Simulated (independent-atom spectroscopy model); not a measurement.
# X-ray reflectivity of In / Ti / MoSe₂ / V / Si

Model calculation of the specular X-ray reflectivity by Parratt recursion with Névot-Croce roughness and Henke factors; no beam divergence or background; θ is the grazing angle of incidence, not 2θ. Photon energy 8047.8 eV; layers from the top.

| layer | density (g/cm³) | thickness (nm) | roughness of its top (nm) |
| --- | --- | --- | --- |
| In | 6.3 | 1.76 | 0.59 |
| Ti | 4.01 | 2.54 | 0.14 |
| MoSe₂ | 6.37 | 7.08 | 0.48 |
| V | 5.75 | 25.1 | 0.21 |
| Si | 2.33 | substrate | 0.5 |

(θ (°), log₁₀ R): (0.080, -0.02), (0.110, -0.03), (0.140, -0.04), (0.170, -0.05), (0.200, -0.06), (0.230, -0.08), (0.260, -0.10), (0.290, -0.13), (0.320, -0.23), (0.350, -0.71), (0.380, -0.95), (0.410, -1.97), (0.440, -1.75), (0.470, -2.22), (0.500, -2.59), (0.530, -2.00), (0.560, -2.54), (0.590, -2.62), (0.620, -2.11), (0.650, -2.35), (0.680, -3.02), (0.710, -2.41), (0.740, -2.32), (0.770, -2.75), (0.800, -2.81), (0.830, -2.42), (0.860, -2.47), (0.890, -2.87), (0.920, -2.80), (0.950, -2.55), (0.980, -2.66), (1.010, -3.07), (1.040, -3.03), (1.070, -2.83), (1.100, -2.98), (1.130, -3.44), (1.160, -3.35), (1.190, -3.13), (1.220, -3.29), (1.250, -3.76), (1.280, -3.60), (1.310, -3.38), (1.340, -3.55), (1.370, -4.08), (1.400, -3.97), (1.430, -3.73), (1.460, -3.93), (1.490, -4.69), (1.520, -4.43), (1.550, -4.12), (1.580, -4.38), (1.610, -5.24), (1.640, -4.51), (1.670, -4.25), (1.700, -4.51), (1.730, -5.15), (1.760, -4.64), (1.790, -4.42), (1.820, -4.66), (1.850, -5.41)

The reflectivity stays below one half from 0.35° on. Away from its ends the grid shows 13 minima deeper than 0.02 in log₁₀ R, and log₁₀ R is -5.4 at 1.85°.
